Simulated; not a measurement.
Input file for the program:

Input:
```yaml
crystal:
  lattice:
    - [-1.535057977, 1.535057977, 1.535057977]
    - [1.535057977, -1.535057977, 1.535057977]
    - [1.535057977, 1.535057977, -1.535057977]
  atoms:
    - { symbol: Re, position: [0.0, 0.0, 0.0] }
kpoints:
  mp_grid: { grid: [19, 19, 19] }
  band_path:
    path:
      - [[0.0, 0.0, 0.0], [0.5, -0.5, 0.5], [0.0, 0.0, 0.5], [0.0, 0.0, 0.0], [0.25, 0.25, 0.25], [0.5, -0.5, 0.5]]  # Γ-H-N-Γ-P-H
      - [[0.25, 0.25, 0.25], [0.0, 0.0, 0.5]]  # P-N
    npoints: 18
basis: { xc_grid: 2 }
hamiltonian:
  xc: lda
  pseudopotentials: { kind: paw }
scf:
  n_extra_bands: 8
  convergence: { dr2_threshold: 0.0000000001 }
  occupations: { method: gaussian, width: 0.1 }
checkpoint: { write: metal.run }
output:
  forces: true
  stress: true
  eigenvalues: true
  cutoff_correction: 700 eV
  dos:
    e_range: [-15.0, 12.0]
    de: 0.05
    nscf_kmesh: { grid: [28, 28, 28] }
    projected: { site_lists: { cell: [Re] } }
```

Output (shortened):

```
Pseudopotential: Re, paw, valence charge 15
Functional definition: SPW92
Crystal: 1 atoms, lattice volume = 14.469 Å³
Basis set: ecut = 420 eV, 321 PW (Γ), exchange–correlation on 36×36×36 points (8 copies of the dense FFT grid, shifted against one another)
Bands: 16, of which v1, the nominal top of the filled ones, is band 8 counted from 1 (7 counted from 0)
Symmetry: 48 space group operations
Space group: Im-3m (ITA 229), of the structure as read, at distance tolerance 2.4e-5 Å
k-points: 220 of 6859
SCF iter   1: F=—  HF=-10607.312934 eV  |F-HF|=—  |Δ(HF+E_count)|=         —  Δρ=5.77e-3  dr2=8.56e-4  ethr=1.77e-3  ⟨swp⟩=5.0  Hψ=18005  notcnv=0  defer=258
preconditioner: auto → none
SCF iter   2: F=—  HF=-10607.312713 eV  |F-HF|=—  |Δ(HF+E_count)|=   2.21e-4  Δρ=2.83e-3  dr2=1.85e-4  ethr=5.70e-6  ⟨swp⟩=1.4  Hψ=5414  notcnv=0  defer=266
SCF iter   3: F=—  HF=-10607.312758 eV  |F-HF|=—  |Δ(HF+E_count)|=   4.56e-5  Δρ=2.73e-4  dr2=8.00e-6  ethr=1.24e-6  ⟨swp⟩=1.0  Hψ=2926  notcnv=0  defer=266
SCF iter   4: F=—  HF=-10607.312756 eV  |F-HF|=—  |Δ(HF+E_count)|=   1.89e-6  Δρ=8.80e-5  dr2=4.31e-7  ethr=5.34e-8  ⟨swp⟩=2.1  Hψ=3801  notcnv=0  defer=266
SCF iter   5: F=—  HF=-10607.312754 eV  |F-HF|=—  |Δ(HF+E_count)|=   2.07e-6  Δρ=1.41e-5  dr2=1.94e-8  ethr=2.87e-9  ⟨swp⟩=1.9  Hψ=3752  notcnv=0  defer=266
SCF iter   6: F=—  HF=-10607.312754 eV  |F-HF|=—  |Δ(HF+E_count)|=   5.72e-9  Δρ=3.39e-6  dr2=5.35e-10  ethr=1.29e-10  ⟨swp⟩=2.6  Hψ=4226  notcnv=0  defer=266
SCF iter   7: F=-10607.312754 eV  HF=-10607.312754 eV  |F-HF|=3.64e-12  |Δ(HF+E_count)|=  2.49e-10  Δρ=3.29e-7  dr2=7.93e-12  ethr=1.00e-12  ⟨swp⟩=7.6  Hψ=13621  notcnv=0
SCF 1 converged in 7 iterations: F = -10607.312754 eV  dr2 = 7.93e-12
NSCF: frozen V_eff on 110 k-points
NSCF: frozen V_eff on 624 k-points
SCF converged after 7 iterations
Free energy (F): -10607.312754 eV
Harris-Foulkes:  -10607.312754 eV  (|F-HF|=3.64e-12)
Internal energy: -10607.306154 eV  (E = F + TS)
E sigma→0 (E₀):  -10607.309454 eV
Entropy (-TS):   -0.006601 eV (-6.601 meV/atom)
Estimated correction to a cutoff of 700 eV: -0.002387 eV
Fermi energy:    24.995433 eV
--- Per-component energies (eV) ---
  E_band       = -69.847196
  E_kinetic    = 543.283774
  E_local      = -749.463739  (includes V_loc(G=0)·N_el)
  E_nonlocal   = 54.004332
  E_hartree    = 268.183652
  E_xc         = -401.473800
  E_vxc        = -305.454258  (∫ρ·V_xc dr)
  E_paw        = -8401.901917  (= ΣΔE_a)
  E_vpaw       = -148.584588  (= ΣTr[D̂ρ^β])
  E_aug_tail   = -0.000077  (compensation charges beyond the density's cutoff)
  E_ewald      = -1920.257453
  E_core_change = 0.319076  (= ΣΔE_core)
  E_smearing   = -0.006601  (= −TS)
  E_closure    = 0.000000  (closes the sum)
  Σ components = -10607.312754   (vs F -10607.312754, Δ=0.00e0)
  [band-id]    e_kinetic+e_local+e_nonlocal+2·e_hartree+e_vxc+e_vpaw+e_augmentation_tail = -69.847254   (vs E_band -69.847196, Δ=-5.80e-5)
--- Forces (eV/Å), atoms counted from 1 ---
  atom   1  Re     0.00000000     0.00000000     0.00000000
  max |Σ_I F_I| component: 0.0 eV/Å
--- Stress (GPa, compression-positive) ---
       -0.000081       0.000000       0.000000
        0.000000      -0.000081       0.000000
        0.000000       0.000000      -0.000081
  P = ⅓ Tr σ = -0.0001 GPa (-0.001 kbar)
--- Band table (eV; the first three rows and the last of 220) ---
  k-point 0: bands = ["-55.6940", "-16.9093", "-16.9093", "-16.9093", "14.1729", "22.2614", "22.2614", "22.2614", "25.7880", "25.7880", "39.7478", "39.7478", "39.7478", "52.6679", "52.6679", "55.2529"]
  k-point 1: bands = ["-55.6903", "-16.9472", "-16.9212", "-16.9094", "14.3147", "22.1814", "22.2490", "22.3957", "25.6625", "25.7906", "39.8613", "39.9802", "40.0676", "51.1924", "52.0308", "55.1337"]
  k-point 2: bands = ["-55.6796", "-17.0562", "-16.9558", "-16.9098", "14.7252", "21.9579", "22.1926", "22.7945", "25.3783", "25.8033", "40.1493", "40.6593", "40.8985", "49.2147", "50.5770", "54.6567"]
  k-point 219: bands = ["-55.4549", "-17.8273", "-17.8209", "-17.8209", "17.7441", "17.7665", "28.4641", "28.4641", "28.6737", "32.8171", "33.4380", "33.4380", "41.4964", "48.1132", "48.2278", "49.1088"]
```

Cost: around 6 core-seconds (rough) on shared cores.

The first step of the workflow began from a Materials Project structure, measured or hypothetical; the Crystallography Open Database copy checked does not list it. It is not the phase usual at ambient conditions (space group No. 194). Symmetry was held in the LDA relaxation. At this level the phase is mechanically unstable. The run is not spin-polarised. Scalar-relativistic: spin–orbit coupling is off unless named, which matters more the heavier the elements.

Potentials: the later of the program's two PAW sets.

The program is a plane-wave DFT code.
